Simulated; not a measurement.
A starting guess for KTiSe$_{2}$:

```
CELL_PARAMETERS angstrom
      3.54000     0.00000     0.00000
     -1.77000     3.06573     0.00000
      0.00000     0.00000     8.20610
ATOMIC_POSITIONS crystal
  Se 0.66667 0.33333 0.81418
  Ti 0.00000 0.00000 0.00000
  Se 0.33333 0.66667 0.18582
  K  0.00000 0.00000 0.50000
```

Task: What pressure and largest force component does plane-wave PAW r²SCAN+D4 find here?

Result: 4.0 GPa and 0.61 eV/Å.

Task: Cell and atoms are relaxed under the start's symmetry. What changes?

Result: The volume grows by 5.5 % and the energy changes by -63 meV/atom; space group P-3m1. Structure at the end of this first relaxation, on an 11×11×4 k-mesh:
```
CELL_PARAMETERS angstrom
      3.74281     0.00000     0.00000
     -1.87141     3.24137     0.00000
      0.00000     0.00000     7.74377
ATOMIC_POSITIONS crystal
  Se 0.66667 0.33333 0.80809
  Ti 0.00000 0.00000 0.00000
  Se 0.33333 0.66667 0.19191
  K  0.00000 0.00000 0.50000
```

A made-up cell: 1T-TiSe$_{2}$ with one K per cell placed between the layers; neither database checked (COD, Materials Project) lists it. Its standing as an ambient phase is unchecked. The r²SCAN+D4 relaxation kept the symmetry of its start; its stability against distortions is not shown here. The run is not spin-polarised.

Potentials: the later of the program's two PAW sets.
